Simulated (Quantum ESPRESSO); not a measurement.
## Kohn-Sham bands of WS$_{2}$ (R3m)

```
WS2
1.0
   -1.59244     2.75818     0.00000
   -3.18487     0.00000     0.00000
   -1.59244     0.91939     6.48980
W S
1 2
Cartesian
  0.00000   0.00000  -0.01304
 -1.59244   0.91939  -1.57273
 -1.59244   0.91939   1.54613
```

Structure: Materials Project mp-9813, symmetrised, not relaxed again. COD (Crystallography Open Database) has the formula in 2 space groups, this one among them (matched by group alone). Method: PBE plane waves in Quantum ESPRESSO 7.5 (PseudoDojo norm-conserving files, 60 Ry, no spin polarisation, no spin-orbit coupling), Bloch states on a 12×12×12 mesh through Γ, Wannier90 4.0.1. Density: 12×12×12 mesh, cold smearing 0.01 Ry. The cell is built of weakly bound layers, chains or molecules, whose nearest atoms lie 3.84 Å apart. Database cells relaxed without dispersion often hold them too far apart, which can enlarge gaps and weakens couplings between them; spacing and stacking were not compared with the measured crystal. Spin-orbit coupling is left out although heavy elements are present.

**Question.** List the Kohn-Sham levels between −8 and 4.2 eV relative to the valence-band maximum at the high-symmetry points, as a band run of pw.x on that density gives them (levels within 2 meV counted together).

**Answer.** 
```json
[
 {"point": "Γ", "k (reciprocal lattice)": "0.000 0.000 0.000", "levels (eV)": "-7.22, -3.44 (×2), -2.21 (×2), -1.74, -0.93, 2.32 (×2), 2.56 (×2)"},
 {"point": "T", "k (reciprocal lattice)": "0.000 0.000 -0.500", "levels (eV)": "-6.58, -3.45 (×2), -3.35, -2.19 (×2), 0.00, 2.36 (×2), 2.49 (×2)"},
 {"point": "H_2", "k (reciprocal lattice)": "-0.320 0.320 -0.500", "levels (eV)": "-6.31, -5.93, -5.00, -4.46, -3.83, -2.87, -0.56, 1.28, 2.79, 3.57"},
 {"point": "H_0", "k (reciprocal lattice)": "-0.360 0.320 -0.180", "levels (eV)": "-6.31, -5.93, -5.00, -4.46, -3.83, -2.87, -0.56, 1.28, 2.79, 3.57"},
 {"point": "L", "k (reciprocal lattice)": "0.000 0.500 0.000", "levels (eV)": "-7.07, -5.64, -5.07, -4.00, -2.46, -1.80, -1.52, 2.31, 2.70, 3.67, 4.08"},
 {"point": "S_0", "k (reciprocal lattice)": "-0.340 0.340 0.000", "levels (eV)": "-6.32, -5.92, -5.04, -4.47, -3.80, -2.89, -0.55, 1.25, 2.79, 3.56"},
 {"point": "S_2", "k (reciprocal lattice)": "-0.340 0.320 -0.340", "levels (eV)": "-6.32, -5.92, -5.04, -4.47, -3.80, -2.89, -0.55, 1.25, 2.79, 3.56"},
 {"point": "F", "k (reciprocal lattice)": "-0.500 0.000 -0.500", "levels (eV)": "-7.01, -5.74, -4.87, -3.97, -2.85, -1.90, -1.41, 2.29, 2.79, 3.33"}
]
```
